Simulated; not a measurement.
Values for one crystal, relaxed and computed with an electronic-structure code at the PBEsol level (PAW); other levels are named.

```yaml
volume_per_atom: 27.01 Å³
electronic_character: metallic (no gap)
Pressure derivative B′: 3.2
mechanical_stability: unstable (C has a negative eigenvalue)
highest_zone_centre_frequency: 76 cm^-1
zone_centre_stability: no imaginary mode at Γ
Gap with spin–orbit coupling: none (metallic)
```

Problem. Which of these materials gives this?
(A) In, diamond
(B) Sn, diamond
(C) Ta, diamond
(D) Cr, diamond

Solution. C, Ta, diamond

Space group Fd-3m (diamond). The start of the workflow was typed in or built on a structure type; neither database checked (COD, Materials Project) lists it. It is not the phase usual at ambient conditions (space group No. 229). Symmetry was held in the PBEsol relaxation. The run is not spin-polarised. As this level gives no gap, phonon frequencies hold no LO–TO term and depend on the k-mesh and smearing (Fermi–Dirac, 0.1 eV here). Spin–orbit coupling is left out wherever it is not named.

Potentials: the earlier of the program's two PAW sets. The files were generated under PBE; for other functionals the program regenerates the frozen cores, and for LDA and PBEsol the local potential too.
